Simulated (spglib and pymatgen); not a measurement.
A powder of PrN is cubic.

Simulated powder pattern, Ag Kα, λ = 0.560885 Å (kinematic, ideal powder, no thermal factors, no anomalous dispersion; the 18 strongest lines at most, above 1 %, up to 2θ = 30°):

```json
[
 {"2θ (°)": "10.69", "I/Imax (%)": "100"},
 {"2θ (°)": "12.35", "I/Imax (%)": "78"},
 {"2θ (°)": "17.50", "I/Imax (%)": "60"},
 {"2θ (°)": "20.55", "I/Imax (%)": "55"},
 {"2θ (°)": "21.48", "I/Imax (%)": "22"},
 {"2θ (°)": "24.85", "I/Imax (%)": "10"},
 {"2θ (°)": "27.12", "I/Imax (%)": "24"},
 {"2θ (°)": "27.84", "I/Imax (%)": "29"}
]
```

**Question.** Assign Miller indices and find the cell.

**Answer.** With 1/d² = (h² + k² + l²)/a², the values of sin²θ stand in the ratios 3 : 4 : 8 : 11 : 12 : 16 : 19 : 20. Centring F, a = b = c = 5.2133 Å, α = β = γ = 90.00°. Lines: 10.69° (111), 12.35° (200), 17.50° (220), 20.55° (311), 21.48° (222), 24.85° (400), 27.12° (331), 27.84° (420). The structure behind the pattern has space group Fm-3m (No. 225); the lines alone need not fix it.

Coordinates from mp-343 of the Materials Project (computed, not measured). Worked out with spglib and pymatgen to 0.01 Å.
